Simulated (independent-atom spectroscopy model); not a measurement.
Simulated ion backscattering from a thin film (Rutherford cross sections with L'Ecuyer screening, mean atomic weights, no energy loss or resonances); ideal resolution, and atoms about as light as the ion give no peak. Conditions: 2 MeV ⁴He ions, scattering angle 120°.

Task: Every element of the compound shows at least one peak. Which elements are present, and in what ratio?

```csv
energy (keV),relative intensity
269,1.5
1423,100.0
1612,29.4
```

In this model the signal per atom, relative to the largest, is 0.00833 for the peak at 269, 0.425 for the peak at 1423, 1.00 for the peak at 1612.

Result: Li₆FeCl₈. Assignments: 269 Li, 1423 Cl, 1612 Fe. Intensity over signal per atom gives Li 1.5/0.00833 ≈ 180, Cl 100.0/0.425 ≈ 240, Fe 29.4/1.00 ≈ 29, in the ratio 6 : 8 : 1.
